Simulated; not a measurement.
**Polymorphs of KNaHCl**

Theory: DFT PBE, scalar-relativistic, plane waves, PAW. All cells share a 420 eV cutoff and Γ-centred k meshes spaced at most about 0.3 Å⁻¹ (2π included). No spin polarisation.

The zero of energy is the elements' standard structures at the same level (Cl₂, H₂ as molecules); no fitted shifts are applied.

Temperature and zero-point effects are left out. The comparison covers the computed candidates alone. Kohn–Sham gaps at this level usually fall short of measured ones. With hydrogen, zero-point motion can shift formation energies by some tens of meV/atom.

Invented guesses were relaxed alike, and ends that match in structure were merged. ΔE counts from the first row. Coordination counts Cl or H atoms around K and Na (for each partner element, those within 1.25 times its shortest distance or 1.15 times the sum of covalent radii, where it is the nearest in units of that sum or under 1.3; a plus sign parts groups by distance over the sum of covalent radii).

```csv
#,reached from,type and space group,atoms,Å³/atom,coordination,ΔE (meV/atom),gap on mesh (eV)
1,"a relaxed cell, shaken at random and relaxed again",Pmmn (No. 59),8,24.1,"K 5, Na 1+4",0,3.07
2,CaNiBN type (P4/nmm),P4/nmm (No. 129),8,24.5,"K 5, Na 5",7,2.04
3,NdCuTeO type (P4/nmm),P4/nmm (No. 129),8,24.9,"K 2+4, Na 5",23,3.46
4,BaGaGeH type (P3m1),P3m1 (No. 156),4,26.6,"K 6, Na 4",28,3.27
5,LaCeNiPt type (Amm2),Amm2 (No. 38),4,23.8,"K 7, Na 5",35,3.47
6,BaZnSO type (Cmcm),Cmcm (No. 63),8,24.7,"K 4, Na 4",38,3.34
7,DyAsRuO type (Pmmn),Pmmn (No. 59),8,23.4,"K 2+4, Na 4",40,4.05
```

The lowest: Space group Pmmn (No. 59), orthorhombic, a = 4.147 Å, b = 4.727 Å, c = 9.838 Å. K has 5 Cl at 3.15–3.19 Å, 2 H at 3.42 Å and 1 Na at 3.86 Å; Na is surrounded by 4 H at 2.37 Å, 1 Cl at 2.79 Å, 4 Na at 3.38 Å and 1 K at 3.86 Å; H is surrounded by 4 Na at 2.37 Å, 4 H at 3.31 Å and 2 K at 3.42 Å; around Cl lie 1 Na at 2.79 Å and 5 K at 3.15–3.19 Å. Its energy over the elements is −1.049 eV/atom. It lies below the elements, which doesn't yet make it stable against other compounds or structures. An observed structure of this formula, if there is one, may be missing.

Space group Pmmn:1 (No. 59). a = 4.147 Å, b = 4.727 Å, c = 9.838 Å, α = 90.00°, β = 90.00°, γ = 90.00°
```
atom  site  symmetry       x       y       z
   K    2b       mm2  0.0000  0.5000  0.8297
  Na    2b       mm2  0.0000  0.5000  0.4371
   H    2a       mm2  0.5000  0.5000  0.5530
  Cl    2b       mm2  0.0000  0.5000  0.1540
```

The second: Space group P4/nmm (No. 129), tetragonal, a = 4.479 Å, c = 9.782 Å. Around K lie 5 Cl at 3.17–3.18 Å and 1 Na at 3.81 Å; around Na lie 4 H at 2.32 Å, 1 Cl at 2.80 Å, 4 Na at 3.38 Å and 1 K at 3.81 Å; H has 4 Na at 2.32 Å; around Cl lie 1 Na at 2.80 Å and 5 K at 3.17–3.18 Å. Counting Cl or H atoms around K and Na, the first has K 5, Na 1+4 and the second has K 5, Na 5. Cells relaxed within their symmetry can be saddle points. Some structure types and database cells were kept out of the candidates from the start, so a known form may be missing.
